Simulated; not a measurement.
Input:

EuAgSb:
```
EuAgSb
1.0
    4.76215     0.00000     0.00000
   -2.38108     4.12414     0.00000
    0.00000     0.00000     8.27785
Eu Ag Sb
2 2 2
Direct
  0.00000   0.00000   0.00000
  0.00000   0.00000   0.50000
  0.33333   0.66667   0.75000
  0.66667   0.33333   0.25000
  0.33333   0.66667   0.25000
  0.66667   0.33333   0.75000
```
The run is spin-polarised.

This is the r²SCAN-relaxed structure.

All from DFT-r²SCAN with PAW potentials, unless another level is named. Predict the magnetic order.

ferromagnetic.

Space group P6_3/mmc. The first step of the workflow began from a Materials Project structure, measured or hypothetical; the Crystallography Open Database files this formula in space group No. 194, but the cells were not matched. Its standing as an ambient phase is unchecked. The cell was relaxed with r²SCAN under the symmetry of its start; its stability against distortions is not shown here. Spin order of the final state: ferromagnetic, chosen from 2 collinear starts compared on coarse meshes (ties went to the first, and starts can fall back to one state), not a proven ground state. The 4f shell is in the valence, and the state reached may lie above the lowest one. Other orbital occupations within this spin state were not tried. No Hubbard U is applied. Spin–orbit coupling is left out wherever it is not named.

Potentials: the later of the program's two PAW sets.
